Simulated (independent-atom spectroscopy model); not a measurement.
**X-ray reflectivity of TiN / GaAs**

Model calculation of the specular X-ray reflectivity by Parratt recursion with Névot-Croce roughness and Henke factors; no beam divergence or background; θ is the grazing angle of incidence, not 2θ. Photon energy 6930.3 eV; layers from the top.

```tsv
layer	density (g/cm³)	thickness (nm)	roughness of its top (nm)
TiN	5.08	35.4	0.65
GaAs	5.32	substrate	0.56
```

| θ (°) | log₁₀ R |
| --- | --- |
| 0.08 | -0.02 |
| 0.11 | -0.02 |
| 0.14 | -0.03 |
| 0.17 | -0.04 |
| 0.2 | -0.05 |
| 0.23 | -0.06 |
| 0.26 | -0.07 |
| 0.29 | -0.09 |
| 0.32 | -0.13 |
| 0.35 | -0.21 |
| 0.38 | -0.50 |
| 0.41 | -0.88 |
| 0.44 | -1.07 |
| 0.47 | -1.33 |
| 0.5 | -1.49 |
| 0.53 | -1.60 |
| 0.56 | -1.78 |
| 0.59 | -1.94 |
| 0.62 | -2.00 |
| 0.65 | -2.09 |
| 0.68 | -2.25 |
| 0.71 | -2.37 |
| 0.74 | -2.42 |
| 0.77 | -2.48 |
| 0.8 | -2.61 |
| 0.83 | -2.74 |
| 0.86 | -2.78 |
| 0.89 | -2.82 |
| 0.92 | -2.92 |
| 0.95 | -3.05 |
| 0.98 | -3.11 |
| 1.01 | -3.13 |
| 1.04 | -3.19 |
| 1.07 | -3.32 |
| 1.1 | -3.42 |
| 1.13 | -3.44 |
| 1.16 | -3.46 |
| 1.19 | -3.55 |
| 1.22 | -3.68 |
| 1.25 | -3.74 |
| 1.28 | -3.74 |
| 1.31 | -3.78 |
| 1.34 | -3.89 |
| 1.37 | -4.01 |
| 1.4 | -4.03 |
| 1.43 | -4.03 |
| 1.46 | -4.10 |
| 1.49 | -4.23 |
| 1.52 | -4.31 |
| 1.55 | -4.31 |
| 1.58 | -4.33 |
| 1.61 | -4.42 |
| 1.64 | -4.55 |
| 1.67 | -4.60 |
| 1.7 | -4.59 |
| 1.73 | -4.62 |
| 1.76 | -4.74 |
| 1.79 | -4.86 |
| 1.82 | -4.88 |
| 1.85 | -4.87 |

The reflectivity stays below one half from 0.38° on. Away from its ends the grid shows no minima deeper than 0.02 in log₁₀ R, and log₁₀ R is -4.9 at 1.85°.
